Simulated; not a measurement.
Given:

NaBi:
```
NaBi
1.0
    3.42224     0.00000     0.00000
    0.00000     3.42224     0.00000
    0.00000     0.00000     4.95754
Na Bi
1 1
Cartesian
  1.71112   1.71112   2.47877
  0.00000   0.00000   0.00000
```

This is the PBE-relaxed structure. Cartesian axes are those of the cell as given.

**Question.** All from PBE (plane waves, PAW), unless another level is named. Estimate the Poisson's ratio.

**Answer.** 0.31.

**Question.** Next, the elastic constants (relaxed ions, GPa)?

**Answer.** C11 = 62.7, C12 = 23.0, C13 = 13.5, C33 = 46.6, C44 = 10.2, C66 = 7.8.

Space group P4/mmm (L1₀ or tetragonal B2). The workflow started from a Materials Project entry (that database holds measured and hypothetical structures alike); the Crystallography Open Database copy checked does not list it. With Na and Bi taken as one species the cell has the higher symmetry Fm-3m, so it may be an ordered model of a mixed-site phase. Whether it is the stable phase at ambient conditions was not checked. The PBE relaxation kept the symmetry of its start; of distortions, only those at the zone centre were tested. As this level gives no gap, shear constants depend on the k-mesh and smearing (Fermi–Dirac, 0.1 eV here). On the denser mesh and wider smearing of the elastic run this cell carries a stress of 0.3 GPa. Spin–orbit coupling is left out wherever it is not named.

Potentials: the later of the program's two PAW sets.
